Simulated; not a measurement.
hypothetical Te (diamond)

```yaml
crystal:
  lattice:
    - [0.00000, 7.06058, 7.06058]
    - [3.53029, 0.00000, 3.53029]
    - [3.53029, 3.53029, 0.00000]
  atoms:
    - { symbol: Te, position: [0.12500, 0.25000, 0.25000] }
    - { symbol: Te, position: [0.62500, 0.25000, 0.25000] }
    - { symbol: Te, position: [0.00000, 0.00000, 0.00000] }
    - { symbol: Te, position: [0.50000, 0.00000, 0.00000] }
```

The atoms are displaced by Q × the pattern below (from a DFPT mode at L = (0.5, 0.0, 0.0), largest move 1; Q in Å), at fixed cell. It is one choice among 2 degenerate patterns. (q is in reciprocal vectors of the primitive cell; the cell shown is doubled to hold the pattern.)

| atom | x | y | z |
|---|---|---|---|
| Te1 | 0.285 | -0.520 | 0.805 |
| Te2 | -0.285 | 0.520 | -0.805 |
| Te3 | -0.285 | 0.520 | -0.805 |
| Te4 | 0.285 | -0.520 | 0.805 |

Level of theory: PBEsol (plane waves to 420 eV, PAW, scalar-relativistic). k mesh 6×12×12 (Γ-centred), Fermi-Dirac smearing 0.05 eV. Energies are smeared free energies. With partly filled bands, energies and forces of such displacements shift with the k mesh and the smearing. Spin-orbit coupling is left out, though Te is heavy. Te was placed on the diamond prototype; in this space group it isn't among the measured cells at hand, so it is a hypothetical phase, unless it forms under other conditions. Te was relaxed with its symmetry unable to fall. The zero of ΔE is the undisplaced structure. The last digit holds for this mesh only.

```json
[
 {"Q (Å)": "-0.4400", "ΔE (meV/cell)": "1119.6"},
 {"Q (Å)": "-0.3667", "ΔE (meV/cell)": "withheld"},
 {"Q (Å)": "-0.2933", "ΔE (meV/cell)": "-189.0"},
 {"Q (Å)": "-0.2200", "ΔE (meV/cell)": "-275.4"},
 {"Q (Å)": "-0.1467", "ΔE (meV/cell)": "-187.5"},
 {"Q (Å)": "-0.0733", "ΔE (meV/cell)": "-60.0"},
 {"Q (Å)": "0.0000", "ΔE (meV/cell)": "0.0"},
 {"Q (Å)": "0.0733", "ΔE (meV/cell)": "-60.0"},
 {"Q (Å)": "0.1467", "ΔE (meV/cell)": "-187.5"},
 {"Q (Å)": "0.2200", "ΔE (meV/cell)": "-275.4"},
 {"Q (Å)": "0.2933", "ΔE (meV/cell)": "-189.0"},
 {"Q (Å)": "0.3667", "ΔE (meV/cell)": "withheld"},
 {"Q (Å)": "0.4400", "ΔE (meV/cell)": "1119.6"}
]
```

**Question.** Fit an even polynomial form (powers 2, 4, 6) to the given rows and predict ΔE at Q = 0.3667.

**Answer.** Least squares on the 11 given rows: ΔE = (-10990)·Q² + (115000)·Q⁴ + (-146600)·Q⁶, in meV/cell with Q in Å; root-mean-square residual 2.76 meV/cell. At 0.3667 the fit gives 245.2 meV/cell; the calculation gives 218.5 meV/cell, so the interpolation is off by 26.7 (+12.2 %). The quadratic term alone would give -1477.8 meV/cell: it is negative, as the undisplaced cell is unstable along this move.

(For displaced atoms, the force is minus the slope of the energy, and its curvature is a force constant, which sets phonon frequencies.)
